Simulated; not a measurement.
A run. Input:

Input:
```yaml
crystal:
  lattice:
    - [3.1621404545, 0.0, 0.0]
    - [0.0, 3.1621404545, 0.0]
    - [0.0, 0.0, 3.1621404545]
  atoms:
    - { symbol: Sc, position: [0.5, 0.5, 0.5] }
    - { symbol: Ir, position: [0.0, 0.0, 0.0] }
kpoints:
  mp_grid: { grid: [13, 13, 13] }
  band_path:
    path:
      - [[0.0, 0.0, 0.0], [0.0, 0.5, 0.0], [0.5, 0.5, 0.0], [0.0, 0.0, 0.0], [0.5, 0.5, 0.5], [0.0, 0.5, 0.0]]  # Γ-X-M-Γ-R-X
      - [[0.5, 0.5, 0.5], [0.5, 0.5, 0.0]]  # R-M
    npoints: 18
basis: { xc_grid: 2 }
hamiltonian:
  xc: lda
  pseudopotentials: { kind: paw }
scf:
  n_extra_bands: 8
  convergence: { dr2_threshold: 0.0000000001 }
  occupations: { method: gaussian, width: 0.1 }
checkpoint: { write: metal.run }
output:
  forces: true
  stress: true
  eigenvalues: true
  cutoff_correction: 700 eV
  dos:
    e_range: [-15.0, 12.0]
    de: 0.05
    nscf_kmesh: { grid: [20, 20, 20] }
    projected: { site_lists: { cell: [Ir, Sc] } }
```

Output (shortened):

```
Pseudopotential: Sc, paw, valence charge 11
Pseudopotential: Ir, paw, valence charge 17
Functional definition: SPW92
Crystal: 2 atoms, lattice volume = 31.619 Å³
Basis set: ecut = 420 eV, 619 PW (Γ), exchange–correlation on 48×48×48 points (8 copies of the dense FFT grid, shifted against one another)
Bands: 22, of which v1, the nominal top of the filled ones, is band 14 counted from 1 (13 counted from 0)
Symmetry: 48 space group operations
Space group: Pm-3m (ITA 221), of the structure as read, at distance tolerance 3.2e-5 Å
k-points: 84 of 2197
SCF iter   1: F=—  HF=-13754.524387 eV  |F-HF|=—  |Δ(HF+E_count)|=         —  Δρ=8.46e-3  dr2=3.32e-2  ethr=1.77e-3  ⟨swp⟩=4.2  Hψ=7115  notcnv=0  defer=2
preconditioner: auto → none
SCF iter   2: F=—  HF=-13754.522626 eV  |F-HF|=—  |Δ(HF+E_count)|=   1.76e-3  Δρ=6.08e-3  dr2=2.00e-2  ethr=1.19e-4  ⟨swp⟩=1.0  Hψ=2520  notcnv=0  defer=12
SCF iter   3: F=—  HF=-13754.519867 eV  |F-HF|=—  |Δ(HF+E_count)|=   2.76e-3  Δρ=1.17e-3  dr2=7.45e-4  ethr=7.15e-5  ⟨swp⟩=1.0  Hψ=1675  notcnv=0  defer=12
SCF iter   4: F=—  HF=-13754.519763 eV  |F-HF|=—  |Δ(HF+E_count)|=   1.04e-4  Δρ=1.84e-4  dr2=7.23e-6  ethr=2.66e-6  ⟨swp⟩=1.4  Hψ=1741  notcnv=0  defer=12
SCF iter   5: F=—  HF=-13754.519766 eV  |F-HF|=—  |Δ(HF+E_count)|=   3.42e-6  Δρ=3.09e-5  dr2=3.65e-7  ethr=2.58e-8  ⟨swp⟩=2.5  Hψ=2619  notcnv=0  defer=12
SCF iter   6: F=—  HF=-13754.519767 eV  |F-HF|=—  |Δ(HF+E_count)|=   1.09e-6  Δρ=3.32e-6  dr2=8.57e-10  ethr=1.30e-9  ⟨swp⟩=1.8  Hψ=2134  notcnv=0  defer=12
SCF iter   7: F=-13754.519767 eV  HF=-13754.519767 eV  |F-HF|=5.46e-12  |Δ(HF+E_count)|=  7.46e-11  Δρ=2.10e-7  dr2=6.03e-12  ethr=1.00e-12  ⟨swp⟩=7.1  Hψ=6941  notcnv=0
SCF 1 converged in 7 iterations: F = -13754.519767 eV  dr2 = 6.03e-12
NSCF: frozen V_eff on 110 k-points
NSCF: frozen V_eff on 286 k-points
SCF converged after 7 iterations
Free energy (F): -13754.519767 eV
Harris-Foulkes:  -13754.519767 eV  (|F-HF|=5.46e-12)
Internal energy: -13754.517667 eV  (E = F + TS)
E sigma→0 (E₀):  -13754.518717 eV
Entropy (-TS):   -0.002100 eV (-1.050 meV/atom)
Estimated correction to a cutoff of 700 eV: -0.002559 eV
Fermi energy:    18.700350 eV
--- Per-component energies (eV) ---
  E_band       = -257.127100
  E_kinetic    = 889.118060
  E_local      = -1962.179806  (includes V_loc(G=0)·N_el)
  E_nonlocal   = 166.360204
  E_hartree    = 718.377631
  E_xc         = -371.867659
  E_vxc        = -431.488254  (∫ρ·V_xc dr)
  E_paw        = -9863.471515  (= ΣΔE_a)
  E_vpaw       = -355.692715  (= ΣTr[D̂ρ^β])
  E_aug_tail   = 0.000061  (compensation charges beyond the density's cutoff)
  E_ewald      = -3331.571168
  E_core_change = 0.716525  (= ΣΔE_core)
  E_smearing   = -0.002100  (= −TS)
  E_closure    =  0.000000  (closes the sum)
  Σ components = -13754.519767   (vs F -13754.519767, Δ=0.00e0)
  [band-id]    e_kinetic+e_local+e_nonlocal+2·e_hartree+e_vxc+e_vpaw+e_augmentation_tail = -257.127188   (vs E_band -257.127100, Δ=-8.87e-5)
--- Forces (eV/Å), atoms counted from 1 ---
  atom   1  Sc     0.00000000     0.00000000     0.00000000
  atom   2  Ir     0.00000000     0.00000000     0.00000000
  max |Σ_I F_I| component: 0.0 eV/Å
--- Stress (GPa, compression-positive) ---
       -0.000292       0.000000       0.000000
        0.000000      -0.000292       0.000000
        0.000000       0.000000      -0.000292
  P = ⅓ Tr σ = -0.0003 GPa (-0.003 kbar)
--- Band table (eV; the first three rows and the last of 84) ---
  k-point 0: bands = ["-73.4911", "-30.2793", "-30.2793", "-30.2793", "-29.9015", "-8.7061", "-8.7061", "-8.7061", "10.5483", "13.4596", "13.4596", "16.7712", "16.7712", "16.7712", "20.9864", "20.9864", "23.2153", "23.2153", "23.2153", "27.1542", "27.1542", "27.1542"]
  k-point 1: bands = ["-73.4910", "-30.2948", "-30.2788", "-30.2788", "-29.8882", "-8.7281", "-8.7055", "-8.7055", "10.6721", "13.5095", "13.5494", "16.7431", "16.7431", "16.8023", "20.8660", "21.0228", "22.9062", "22.9062", "23.1524", "26.7100", "27.6068", "27.6068"]
  k-point 2: bands = ["-73.4906", "-30.3336", "-30.2776", "-30.2776", "-29.8557", "-8.7887", "-8.7040", "-8.7040", "11.0309", "13.6548", "13.8070", "16.6675", "16.6675", "16.8913", "20.5304", "21.0997", "22.2503", "22.2503", "22.9762", "25.6730", "28.6906", "28.6906"]
  k-point 83: bands = ["-73.4842", "-30.3442", "-30.3439", "-30.3439", "-29.8017", "-8.9846", "-8.9846", "-8.9830", "14.8820", "14.9461", "14.9461", "17.3492", "17.3492", "17.3637", "18.7091", "18.7091", "23.1817", "23.1817", "23.6221", "28.1606", "28.7094", "28.7094"]
```

Cost: around 11 core-seconds (rough) on shared cores.

The workflow started from a Materials Project entry (that database holds measured and hypothetical structures alike); the Crystallography Open Database files this formula in space group No. 221, but the cells were not matched. Its standing as an ambient phase is unchecked. Symmetry was held in the LDA relaxation; of distortions, only those at the zone centre were tested. No spin polarisation was allowed. Spin–orbit coupling is left out wherever it is not named.

Potentials: the later of the program's two PAW sets.

The program is a plane-wave DFT code.
